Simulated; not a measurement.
La₂O₃:
```yaml
crystal:
  lattice:
    - [3.90622, 0.00000, 0.00000]
    - [-1.95311, 3.38288, 0.00000]
    - [0.00000, 0.00000, 6.04095]
  atoms:
    - { symbol: La, position: [0.66667, 0.33333, 0.75462] }
    - { symbol: La, position: [0.33333, 0.66667, 0.24538] }
    - { symbol: O, position: [0.66667, 0.33333, 0.35399] }
    - { symbol: O, position: [0.33333, 0.66667, 0.64601] }
    - { symbol: O, position: [0.00000, 0.00000, 0.00000] }
```

Cartesian axes are those of the cell as given.

Problem. Give the high-frequency dielectric tensor and the Born effective charge tensors of the independent atoms from DFPT, PBEsol (plane waves, PAW).

Solution. 
ε∞:
```
4.91  0.00  0.00
0.00  4.91  0.00
0.00  0.00  4.84
```
Z* of atom 1 (La), rows: field, columns: displacement, in e:
```
4.22  0.00  0.00
0.00  4.22  0.00
0.00  0.00  3.86
```
Z* of atom 3 (O), rows: field, columns: displacement, in e:
```
-2.86   0.00   0.00
 0.00  -2.86   0.00
 0.00   0.00  -2.56
```
Z* of atom 5 (O), rows: field, columns: displacement, in e:
```
-2.72   0.00   0.00
 0.00  -2.72   0.00
 0.00   0.00  -2.58
```

Space group P-3m1 (La2O3 or Ni2Al3 type). The PBEsol relaxation kept the symmetry of its start. Spin–orbit coupling is left out wherever it is not named.

Potentials: the earlier of the program's two PAW sets. The files were generated under PBE; for other functionals the program regenerates the frozen cores, and for LDA and PBEsol the local potential too.
